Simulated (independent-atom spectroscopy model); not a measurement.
**X-ray reflectivity of WS₂ / Si**

Calculated: specular X-ray reflectivity by Parratt recursion with Névot-Croce roughness and Henke factors; no beam divergence or background; θ is the grazing angle of incidence, not 2θ. Photon energy 6930.3 eV; layers from the top.

```
layer  density (g/cm³)  thickness (nm)  roughness of its top (nm)
  WS₂             6.62            34.5                       0.12
   Si             2.33       substrate                       0.86
```

(θ (°), log₁₀ R): (0.080, -0.02), (0.110, -0.02), (0.140, -0.03), (0.170, -0.04), (0.200, -0.04), (0.230, -0.05), (0.260, -0.06), (0.290, -0.08), (0.320, -0.10), (0.350, -0.14), (0.380, -0.23), (0.410, -0.57), (0.440, -0.76), (0.470, -1.02), (0.500, -1.46), (0.530, -1.24), (0.560, -1.41), (0.590, -1.94), (0.620, -1.80), (0.650, -1.66), (0.680, -1.90), (0.710, -2.38), (0.740, -2.19), (0.770, -2.02), (0.800, -2.19), (0.830, -2.62), (0.860, -2.61), (0.890, -2.36), (0.920, -2.40), (0.950, -2.72), (0.980, -2.98), (1.010, -2.74), (1.040, -2.63), (1.070, -2.78), (1.100, -3.12), (1.130, -3.13), (1.160, -2.92), (1.190, -2.91), (1.220, -3.13), (1.250, -3.37), (1.280, -3.27), (1.310, -3.13), (1.340, -3.18), (1.370, -3.40), (1.400, -3.54), (1.430, -3.42), (1.460, -3.34), (1.490, -3.43), (1.520, -3.62), (1.550, -3.68), (1.580, -3.57), (1.610, -3.54), (1.640, -3.64), (1.670, -3.80), (1.700, -3.81), (1.730, -3.73), (1.760, -3.73), (1.790, -3.83), (1.820, -3.94), (1.850, -3.93)

The reflectivity stays below one half from 0.41° on. Away from its ends the grid shows 10 minima deeper than 0.02 in log₁₀ R, and log₁₀ R is -3.9 at 1.85°.
